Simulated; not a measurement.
According to plane-wave PAW PBEsol, BaGaHO₂ in the tetragonal phase (P4/mmm; Ba on 1d, Ga on 1a, O on 2f, H on 1b) relaxes to a = 3.976 Å, c = 3.847 Å. Ba has 12 nearest neighbours from 2.77 Å (cuboctahedral); Ga has 6 nearest neighbours from 1.92 Å (octahedral). Its formation energy from the elements is -167 kJ/mol-atom, with no fitted shifts.

The Kohn–Sham gap is 0.35 eV (indirect). The valence maximum lies at A and the conduction minimum at Z. The screened hybrid HSE06 puts the gap at 1.94 eV. Gap from PBEsol with spin–orbit coupling: 0.35 eV. The electron mass is 0.069, 0.18, 0.18 mₑ (principal values).

The bulk modulus is 122 GPa. The relaxed-ion elastic constants in GPa are C11 = 220, C12 = 91.3, C13 = 79.0, C33 = 179, C44 = 91.3, C66 = 114. The elastic constants imply a Debye temperature near 505 K. Perturbation theory gives ε∞ = 5.66 (xx = yy), 7.93 (zz). Born charges are Ba +2.77, Ga +3.66, O -2.61, H -1.21 e. The phonon dispersion is unstable, down to 47i cm⁻¹. Without the LO–TO term the highest mode at Γ lies at 942 cm^-1.

The start of the workflow was typed in or built on a structure type; neither database checked (COD, Materials Project) lists it. Its standing as an ambient phase is unchecked. The PBEsol relaxation kept the symmetry of its start; phonons show weakly imaginary modes. The references are the lowest solids computed at this level, not always the standard phases (solids in place of the gases). Scalar-relativistic: spin–orbit coupling is off unless named, which matters more the heavier the elements.

Potentials: the earlier of the program's two PAW sets. The files were generated under PBE; for other functionals the program regenerates the frozen cores, and for LDA and PBEsol the local potential too.
